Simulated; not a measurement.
Relaxed-ion elastic tensor of GaAs (wurtzite, P6_3mc) in GPa (Voigt order), PBEsol (plane waves, PAW); density 5.30 g/cm³, 22.64 Å³ per atom.

|  | 1 | 2 | 3 | 4 | 5 | 6 |
|---|---|---|---|---|---|---|
| 1 | 132 | 44.8 | 29.0 | 0.0 | 0.0 | 0.0 |
| 2 | 44.8 | 132 | 29.0 | 0.0 | 0.0 | 0.0 |
| 3 | 29.0 | 29.0 | 154 | 0.0 | 0.0 | 0.0 |
| 4 | 0.0 | 0.0 | 0.0 | 34.5 | 0.0 | 0.0 |
| 5 | 0.0 | 0.0 | 0.0 | 0.0 | 34.5 | 0.0 |
| 6 | 0.0 | 0.0 | 0.0 | 0.0 | 0.0 | 43.6 |

**Question.** Is the crystal mechanically stable?

**Answer.** Yes: the smallest eigenvalue of C is 34.5 GPa.

**Question.** Work out the Voigt, Reuss and Hill averages.

**Answer.** K_V = 69.2, K_R = 69.2, K_H = 69.2; G_V = 43.5, G_R = 41.6, G_H = 42.6 GPa.

**Question.** Give Young's modulus, Poisson's ratio, Pugh's ratio and the universal anisotropy index.

**Answer.** E = 9KG/(3K + G) = 106 GPa; ν = 0.24; K/G = 1.63 (brittle by the Pugh limit of 1.75); A_U = 5G_V/G_R + K_V/K_R − 6 = 0.23.

**Question.** Estimate the sound speeds and the Debye temperature.

**Answer.** v_l = √((K + 4G/3)/ρ) = 4870 m/s, v_t = √(G/ρ) = 2830 m/s, mean 3140 m/s; Θ = (h/k)(3n/4πV)^(1/3) v_m = 331 K.

**Question.** Solve the Christoffel equation for the three sound speeds along x, y, z.

**Answer.** Eigenvalues of C_ijkl n_j n_l equal ρv² (piezoelectric stiffening left out). In km/s, slowest first: x 2.55, 2.87, 4.99; y 2.55, 2.87, 4.99; z 2.55, 2.55, 5.38.

**Question.** How much does each axis shrink under pressure?

**Answer.** Linear compressibilities β_i = Σ_j S_ij (j = 1 to 3): x 4.9, y 4.9, z 4.7 per TPa.

The workflow started from a Materials Project entry (that database holds measured and hypothetical structures alike); the Crystallography Open Database copy checked does not list it. It is not the phase usual at ambient conditions (space group No. 216). Symmetry was held in the PBEsol relaxation; its stability against distortions is not shown here.

Potentials: the earlier of the program's two PAW sets. The files were generated under PBE; for other functionals the program regenerates the frozen cores, and for LDA and PBEsol the local potential too.
